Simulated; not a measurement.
According to PBE (plane waves, PAW), RuSe2 in the cubic phase (Pa-3; Ru on 4a, Se on 8c) relaxes to a = 5.998 Å. Ru has 6 nearest neighbours from 2.49 Å (octahedral); Se has 4 nearest neighbours from 2.49 Å (tetrahedral). Its formation energy from the elements is -0.42 eV/atom, with no fitted shifts.

The Kohn–Sham gap is 0.26 eV (indirect). The valence maximum lies on the Γ–X line, 82 % of the way from Γ and the conduction minimum at Γ.

The first step of the workflow began from a Materials Project structure, measured or hypothetical; the Crystallography Open Database files this formula in space group No. 205, but the cells were not matched. Its standing as an ambient phase is unchecked. Symmetry was held in the PBE relaxation; its stability against distortions is not shown here. No spin polarisation was allowed. The references are the lowest solids computed at this level, not always the standard phases. Spin–orbit coupling is left out wherever it is not named.

Potentials: the later of the program's two PAW sets.
